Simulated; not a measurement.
## Is this SnCl stable against decomposition?

Computed with DFT PBE, scalar-relativistic, plane waves, PAW. All cells share a 420 eV cutoff and Γ-centred k meshes spaced at most about 0.3 Å⁻¹ (about 0.25 or finer for metals, 2π included). No spin polarisation.

Formation energies are uncorrected and refer to the elements' standard structures at the same level (Cl₂ as a molecule). The references include grey tin.

These are static total energies at zero pressure. No dispersion correction is applied, so the spacing and binding between layers, chains or molecules are poorly described (SnCl2 Pnma). In SnCl I-4m2 an odd number of electrons in the primitive cell allows no gap without spin; a larger cell or a magnetic state could open one.

The competitors are the elements and 3 reference phases of this chemical system (from databases or known types: SnCl, SnCl2, SnCl4), relaxed at the same level; other known phases may be missing.

The candidate was reached from: random cell.

```cif
data_structure
_symmetry_space_group_name_H-M 'I-4m2'
_symmetry_Int_Tables_number 119
_cell_length_a 5.7946
_cell_length_b 5.7946
_cell_length_c 3.3299
_cell_angle_alpha 90.000
_cell_angle_beta 90.000
_cell_angle_gamma 90.000
_cell_volume 111.81
loop_
_atom_site_label
_atom_site_type_symbol
_atom_site_symmetry_multiplicity
_atom_site_Wyckoff_symbol
_atom_site_fract_x
_atom_site_fract_y
_atom_site_fract_z
_atom_site_occupancy
Sn1 Sn 2 b 0.00000 0.00000 0.50000 1
Cl1 Cl 2 c 0.00000 0.50000 0.25000 1
```

The lowest competing mixture at this composition:

```tsv
phase	space group	source	share of atoms	ΔE_f (eV/atom)
Sn	-	element	0.2500	0.000
SnCl2	Pnma (No. 62)	Materials Project	0.7500	-1.047
```

Question: What are the hull's energy here, the candidate's formation energy and its margin?

Answer: The hull lies at -0.785 eV/atom, the weighted sum of the last column. The candidate has -0.452 eV/atom, which is 0.33 eV/atom above it. The candidate matches no cell in the subsets of the Crystallography Open Database and the Materials Project at hand. A phase this far over the hull is unlikely to be made.
